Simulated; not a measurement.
Zr$_{2}$N, in the lowest of the structures calculated here: P4₂/mnm (No. 136), tP6, anti-rutile type; a = 5.3678 Å, b = 5.3678 Å, c = 3.2739 Å, α = 90.00°, β = 90.00°, γ = 90.00°; Zr 4f (0.296, 0.296, 0.000); N 2a (0.000, 0.000, 0.000). Method: PBEsol (plane waves to 420 eV, PAW, scalar-relativistic). Element references, the lowest calculated here: Zr (P6/mmm, not the ambient form), N (Pa-3); gases are represented by their molecular solids.

Total energies (eV/atom, σ → 0; comparable only within this code, potentials and settings):

| phase | E (eV/atom) |
|---|---|
| Zr2N (P4₂/mnm) | -2879.962 |
| Zr (P6/mmm) | -4128.645 |
| N (Pa-3) | -378.482 |
| ZrN (Fm-3m) | -2255.487 |
| Zr3N2 (I4/mmm, hypothetical) | -2630.157 |

### Question
What is the formation energy of this P4₂/mnm form of Zr2N from the elements?

### Answer
E_f = -2879.962 − [2 × (-4128.645) + 1 × (-378.482)] / 3 = -1.37 eV/atom (-4.1 eV per formula unit).

### Question
Over what range of chemical potentials is Zr2N stable among the phases calculated here? Give the corners of its window as Δμ = μ − μ(element).

### Answer
```csv
in equilibrium with,Δμ(N) (eV),Δμ(Zr) (eV)
Zr,-4.11,0.00
ZrN,-3.58,-0.27
```

At every corner Σ nΔμ equals the formation energy, about -4.1 eV per formula unit; the corners carry the error of several atoms' energies, a few 0.01 eV.

Static energies, no anion corrections, no zero-point energy. Values are rounded to 0.01 eV/atom. The compounds carry no spin polarisation.
